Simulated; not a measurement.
Input:

TiGe2:
```cif
data_Ge8Ti4
_chemical_formula_sum 'Ge8 Ti4'
_space_group_name_H-M_alt 'I4/mcm'
_space_group_IT_number 140
_space_group_name_Hall '-I 4 2c'
_cell_length_a 6.43462
_cell_length_b 6.43462
_cell_length_c 5.49849
_cell_angle_alpha 90.000
_cell_angle_beta 90.000
_cell_angle_gamma 90.000
loop_
_atom_site_label
_atom_site_type_symbol
_atom_site_symmetry_multiplicity
_atom_site_Wyckoff_symbol
_atom_site_fract_x
_atom_site_fract_y
_atom_site_fract_z
_atom_site_occupancy
Ge1 Ge 8 h 0.28739 0.21261 0.00000 1
Ti1 Ti 4 a 0.00000 0.00000 0.25000 1
```
(The calculation used a cell of 6 atoms; values per cell refer to that cell.)

This is the PBE-relaxed structure.

Problem. All from PBE (plane waves, PAW), unless another level is named. Predict the electronic character.

Solution. metallic (no gap).

Problem. Predict the formation energy from the elements (no fitted shifts).

Solution. -0.22 eV/atom.

Problem. Give the density of states at the Fermi level.

Solution. 0.41 states/eV per atom (mean over ±0.08 eV).

A made-up cell: these elements were put on the sites of a structure type; neither database checked (COD, Materials Project) lists it. COD files the formula under space group No. 70, so this cell is another polymorph or a model. Whether it is the stable phase at ambient conditions was not checked. Symmetry was held in the PBE relaxation; whether a distortion lowers the energy is not shown. No spin polarisation was allowed. The references are the lowest solids computed at this level, not always the standard phases. Scalar-relativistic: spin–orbit coupling is off unless named, which matters more the heavier the elements.

Potentials: the later of the program's two PAW sets.
